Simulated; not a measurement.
# Data sheet: SiOs (DFT)

SiOs:
```xyz
2
Lattice="2.9361 0.0000 0.0000 0.0000 2.9361 0.0000 0.0000 0.0000 2.9361" Properties=species:S:1:pos:R:3 pbc="T T T"
Si     1.4681     1.4681     1.4681
Os     0.0000     0.0000     0.0000
```

Space group Pm-3m (No. 221), CsCl type; conventional cell a = b = c = 2.9361 Å, α = β = γ = 90.00°.

Method: DFT-r²SCAN with PAW potentials. The cell and atoms are relaxed at this level. Other levels are named where they apply.

Cell and energy:

```yaml
volume_per_atom: 12.66 Å³
density: 14.32 g/cm³
Formation energy from the elements (no fitted shifts): -0.34 eV/atom
```

Electronic structure:

```yaml
electronic_character: metallic (no gap)
Density of states at the Fermi level: 0.11 states/eV per atom (mean over ±0.08 eV)
Gap with spin–orbit coupling: none (metallic)
```

Mechanics:

```yaml
Bulk modulus (Birch–Murnaghan fit): 315 GPa
Pressure derivative B′: 4.8
Elastic constants (relaxed ions, GPa): C11 = 627, C12 = 163, C44 = 103
mechanical_stability: stable (all eigenvalues of C positive)
hill_bulk_and_shear_moduli: 317 and 143 GPa
Young's modulus: 374 GPa
Poisson's ratio: 0.30
debye_temperature_from_the_elastic_constants: 452 K
```

Phonons:

```yaml
highest_zone_centre_frequency: 242 cm^-1
zone_centre_stability: no imaginary mode at Γ
```

Charges:

```yaml
bader_charges: Si +1.08, Os -1.08 e
```

The workflow started from a Materials Project entry (that database holds measured and hypothetical structures alike); the Crystallography Open Database copy checked does not list it. COD files the formula under space group No. 198, so this cell is another polymorph or a model. Whether it is the stable phase at ambient conditions was not checked. The r²SCAN relaxation kept the symmetry of its start. The run is not spin-polarised. As this level gives no gap, shear constants depend on the k-mesh and smearing (Fermi–Dirac, 0.1 eV here). As this level gives no gap, phonon frequencies hold no LO–TO term and depend on the k-mesh and smearing (Fermi–Dirac, 0.1 eV here). The references are the lowest solids computed at this level, not always the standard phases. Scalar-relativistic: spin–orbit coupling is off unless named, which matters more the heavier the elements.

Potentials: the earlier of the program's two PAW sets. The files were generated under PBE; for other functionals the program regenerates the frozen cores, and for LDA and PBEsol the local potential too.
